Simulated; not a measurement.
MgI$_{2}$ (CdI2 type, P-3m1) is relaxed with the unnamed program at the r²SCAN+D4 level (PAW). What lattice parameters of the conventional cell result?

a = 4.165 Å, c = 6.971 Å.

Give the free coordinates with the occupied sites.

In one choice of origin and axes:

| atom | site | symmetry | x | y | z |
|---|---|---|---|---|---|
| Mg | 1a | -3m. | 0.0000 | 0.0000 | 0.0000 |
| I | 2d | 3m. | 0.3333 | 0.6667 | 0.2391 |

Is it a metal or does it have a gap at this level?

A gap of 4.17 eV, indirect.

The r²SCAN+D4 relaxation kept the symmetry of its start; phonons on a q-mesh show no instability. Scalar-relativistic: spin–orbit coupling is off unless named, which matters more the heavier the elements.

Potentials: the later of the program's two PAW sets.
